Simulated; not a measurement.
Values for one crystal, relaxed and computed with r²SCAN (plane waves, PAW); other levels are named.

```yaml
volume_per_atom: 15.85 Å³
band_gap: 3.50 eV (indirect)
valence_band_maximum: on the Γ–X line, 23 % of the way from Γ (k = -0.115, 0.000, 0.000)
conduction_band_minimum: off the standard path, at k = (0.365, 0.312, 0.000)
Formation energy from the elements (no fitted shifts): -1.03 eV/atom
smallest_direct_gap_on_the_standard_path: 3.72 eV
```

Problem. Which compound is it?
A) NbInO4, P2/c (Nb on 2e, In on 2f, O on 4g, O on 4g)
B) Mo2P2O11, P2_1/m (Pearson symbol mP30)
C) TeO2, P2_12_12_1 (Te on 4a, O on 4a, O on 4a)
D) ZrO2, P2_1/c (Zr on 4e, O on 4e, O on 4e)

Solution. C, TeO2, P2_12_12_1 (Te on 4a, O on 4a, O on 4a)

The workflow started from a Materials Project entry (that database holds measured and hypothetical structures alike); the Crystallography Open Database files this formula in space group No. 19, but the cells were not matched. Its standing as an ambient phase is unchecked. Symmetry was held in the r²SCAN relaxation; whether a distortion lowers the energy is not shown. The references are the lowest solids computed at this level, not always the standard phases (solids in place of the gases). Spin–orbit coupling is left out wherever it is not named.

Potentials: the earlier of the program's two PAW sets.
